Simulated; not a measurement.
input.yaml:

```yaml
crystal:
  lattice:
    - [3.3749821862, 0.0, 0.0]
    - [0.0, 3.3749821862, 0.0]
    - [0.0, 0.0, 3.3749821862]
  atoms:
    - { symbol: Pa, position: [0.0, 0.0, 0.0], spin: 0.05 }
    - { symbol: S, position: [0.5, 0.5, 0.5] }
basis:
  ecutwfc: 420
  ecutrho_ratio: 4
kpoints:
  mp_grid: { grid: [10, 10, 10] }
hamiltonian:
  xc: pbe
scf:
  occupations: { method: gaussian, width: 0.05 }
output:
  forces: true
  stress: true
  eigenvalues: true
  populations: true
magnetization:
  spin_polarized: true
```

This is a trial structure: such lanthanide and actinide compounds mostly take the rock-salt structure.

Question: What will the run give?

Answer: Pressure 2.7 GPa, gap on the mesh zero (metallic), no spin moment left (PBE, scalar-relativistic).

What the program printed, in part:

```
band count auto-derived: 19 (N_el = 19.0; filled up to band 10; 14 by the electrons, moments and atoms)
Pseudopotentials: kind: paw
Pseudopotential: Pa, paw, valence charge 13, recommended cutoff 420 eV (normal), Pa.paw
Pseudopotential: S, paw, valence charge 6, recommended cutoff 420 eV (normal), S.paw
Crystal: 2 atoms, lattice volume = 38.443 Å³
Basis set: ecut = 420 eV, 739 PW (Γ), exchange–correlation on 48×48×48 points (8 copies of the dense FFT grid, shifted against one another)
Bands: 19, of which v1, the nominal top of the filled ones, is band 10 counted from 1 (9 counted from 0)
Symmetry: 48 space group operations
Space group: Pm-3m (ITA 221), of the structure as read, at distance tolerance 3.4e-5 Å
Magnetic group: BNS 221.92 (UNI 1594), of the structure as read, at distance tolerance 3.4e-5 Å
k-points: 56 of 1000
Initial density: superposition of atomic densities (chi_scale 0.1, normalization cell, long waves kept (reshape's long-wave potential 0.00 eV rms))
Starting moments: Σ|m| = 0.05 μB on 1 of 2 sites
Initial wavefunctions: pseudopotential atomic-orbital guess
Functional: x = pbe(κ = 0.804, μ = 0.21951), c = pbe(β = 0.06672)
```

SCF trace (energy estimate counted from the last row):
```
iteration  ΔE (eV)  density residual (eV)
        1   -0.310                9.54e-1
        2   -0.141                4.57e-1
        3  4.0e-03                2.86e-2
        4  3.2e-03                9.02e-4
        5  1.7e-03                1.63e-4
        6  2.3e-04                4.61e-5
        7  2.3e-05                2.94e-6
        8  2.2e-05                5.13e-6
        9  1.7e-05                4.26e-6
       10    0.000                5.46e-9
       11    0.000               4.53e-10
       12    0.000               3.35e-10
       13    0.000               1.38e-12
```

```
SCF 1 converged in 13 iterations: F = -14552.223214 eV  dr2 = 1.38e-12
SCF converged after 13 iterations
Magnetization:  0.0000 μB (9.5000 up, 9.5000 down)
Absolute magnetization: 0.0000 μB (∫|ρ↑−ρ↓|, with the PAW one-centre terms)
Per-site moments (μB) at R_I (Å): [(0.00000, 1.20566), (0.00000, 1.20566)]
Free energy (F): -14552.223214 eV
E sigma→0 (E₀):  -14552.220610 eV
Entropy (-TS):   -0.005208 eV (-2.604 meV/atom)
Fermi energy:    18.032604 eV
--- Per-component energies (eV) ---
  E_band       = 84.168235
  E_kinetic    = 360.678632
  E_local      = -337.619136  (includes V_loc(G=0)·N_el)
  E_nonlocal   = 220.048870
  E_hartree    = 108.742102
  E_xc         = -334.449998
  E_vxc        = -268.983730  (∫ρ·V_xc dr)
  E_paw        = -13061.918585  (= ΣΔE_a)
  E_vpaw       = -107.440588  (= ΣTr[D̂ρ^β])
  E_aug_tail   = 0.000005  (compensation charges beyond the density's cutoff)
  E_ewald      = -1507.699893
  E_smearing   = -0.005208  (= −TS)
--- Forces (eV/Å), atoms counted from 1 ---
  atom   1  Pa     0.00000000     0.00000000     0.00000000
  atom   2  S      0.00000000     0.00000000     0.00000000
--- Stress (GPa, compression-positive) ---
        2.682510       0.000000       0.000000
        0.000000       2.682510       0.000000
        0.000000       0.000000       2.682510
  P = ⅓ Tr σ = 2.6825 GPa (26.825 kbar)
--- Band table (eV; the first three rows and the last of 112) ---
  k-point 0 ↑: bands = ["-24.2162", "-0.1608", "-0.1608", "-0.1608", "2.6358", "14.8777", "14.8777", "14.8777", "15.2212", "15.2212", "18.4769", "18.4769", "18.4769", "19.1306", "20.1250", "20.1250", "20.1250", "20.4966", "22.7562"]
  k-point 1 ↑: bands = ["-24.2047", "-0.5104", "-0.1366", "-0.1366", "2.9495", "14.1274", "14.7837", "14.7837", "15.3023", "15.7878", "18.4164", "18.4817", "18.4817", "19.0779", "19.9879", "19.9879", "20.1285", "21.1227", "22.8940"]
  k-point 2 ↑: bands = ["-24.1742", "-1.2195", "-0.0725", "-0.0725", "3.5952", "12.9003", "14.5284", "14.5284", "15.5395", "16.7522", "18.2312", "18.4969", "18.4969", "18.9517", "19.7589", "19.7589", "20.3909", "22.3364", "23.2605"]
  k-point 55 ↓: bands = ["-23.8643", "-1.3701", "-1.3701", "-1.3701", "4.4605", "10.5610", "10.5610", "10.5610", "18.7172", "18.7172", "18.7172", "19.3287", "19.3536", "19.3536", "19.3536", "25.1560", "25.1560", "25.1560", "25.5321"]
--- Löwdin populations: 2 sites ---
  site symbol       q [e]    m [muB]
     0     Pa     13.2853     0.0000
     1      S      5.6377     0.0000
```

It took of the order of 26 core-seconds on a shared host.

Total energies depend on the potentials used, so only differences within one code and one set of settings carry meaning.

These numbers lack spin–orbit coupling.
